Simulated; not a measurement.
In the unnamed program at the PBEsol level (PAW), Si in the orthorhombic phase (Cmcm; Si on 8f, Si on 8f, Si on 8f) relaxes to a = 3.824 Å, b = 10.696 Å, c = 12.652 Å. Si on 8f has 4 nearest neighbours from 2.35 Å (tetrahedral).

The Kohn–Sham gap is 0.39 eV (indirect). HSE06 on the same cell gives 1.03 eV. Electrons at the band edge weigh 0.13, 0.32, 2.4 mₑ (principal values). The hole mass is 0.14, 0.42, 2.0 mₑ (principal values).

The bulk modulus is 80.5 GPa. The elastic constants imply a Debye temperature near 551 K.

The first step of the workflow began from a Materials Project structure, measured or hypothetical; the Crystallography Open Database copy checked does not list it. It is not the phase usual at ambient conditions (space group No. 227). The PBEsol relaxation kept the symmetry of its start; whether a distortion lowers the energy is not shown.

Potentials: the earlier of the program's two PAW sets. The files were generated under PBE; for other functionals the program regenerates the frozen cores, and for LDA and PBEsol the local potential too.
